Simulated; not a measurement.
# Ru$_{3}$W: course of a relaxation

Theory: DFT PBE, scalar-relativistic, plane waves, PAW. (420 eV cutoff, 12×12×12 k-mesh, Gaussian smearing of 0.10 eV, no spin polarisation)

What was changed in TaRu3: Ta → W on all its sites, cell and atoms relaxed.

Spin–orbit coupling is left out, which can shift energies with elements as heavy as these.

Command:

```bash
dft run input.yaml --threads 1 --pin off --max-ram 2560MiB --backend cpu --events-out ev --progress --plain --runs-dir out
```

Input:

```yaml
crystal:
  lattice:
    - [3.8614472606, 0.0, 0.0]
    - [0.0, 3.8614472606, 0.0]
    - [0.0, 0.0, 3.8614472606]
  atoms:
    - { symbol: W, position: [0.5, 0.5, 0.5] }
    - { symbol: Ru, position: [0.5, 0.0, 0.0] }
    - { symbol: Ru, position: [0.0, 0.5, 0.0] }
    - { symbol: Ru, position: [0.0, 0.0, 0.5] }
basis:
  ecutwfc: 420
kpoints:
  mp_grid: { grid: [12, 12, 12] }
hamiltonian:
  xc: pbe
scf:
  occupations: { method: gaussian, width: 0.1 }
output:
  forces: true
  stress: true
  eigenvalues: true
  write_density: true
  write_potential: true
  elf: true
  volumetric_format: npy
relax:
  adjacent_minimum: "off"
  f_tol: 0.01
  max_steps: 60
  cell: { stress_tol: 0.1 }
```

F is the free energy. Steps run on the plane waves of an earlier cell, but the last one, and at times one on the way, on a freshly chosen basis, so a repeated geometry can differ a little in energy.

Steps:

```csv
step,F − F(1) (eV),largest force component (eV/Å),V (Å³/atom),P (GPa)
1,0.0000,0.000,14.394,-1.02
2,0.0008,0.000,14.269,1.70
3,-0.0007,0.000,14.347,-0.01
4,-0.0006,0.000,14.347,-0.01
```

Relaxed structure:

```yaml
crystal:
  lattice:
    - [3.85721, 0.00000, 0.00000]
    - [0.00000, 3.85721, 0.00000]
    - [0.00000, 0.00000, 3.85721]
  atoms:
    - { symbol: W, position: [0.50000, 0.50000, 0.50000] }
    - { symbol: Ru, position: [0.50000, 0.00000, 0.00000] }
    - { symbol: Ru, position: [0.00000, 0.50000, 0.00000] }
    - { symbol: Ru, position: [0.00000, 0.00000, 0.50000] }
```

Symmetry: Pm-3m, No. 221, cubic system. The conventional cell has a = 3.857 Å, b = 3.857 Å, c = 3.857 Å, α = 90.00°, β = 90.00°, γ = 90.00°. Around W (site symmetry m-3m) lie 12 Ru at 2.73 Å. Ru (site symmetry 4/mmm) is surrounded by 8 Ru at 2.73 Å and 4 W at 2.73 Å.

The run converged. It took 21 s on 1 thread of Intel(R) Xeon(R) 6975P-C (Granite Rapids), on a shared host, peak memory 0.5 GiB.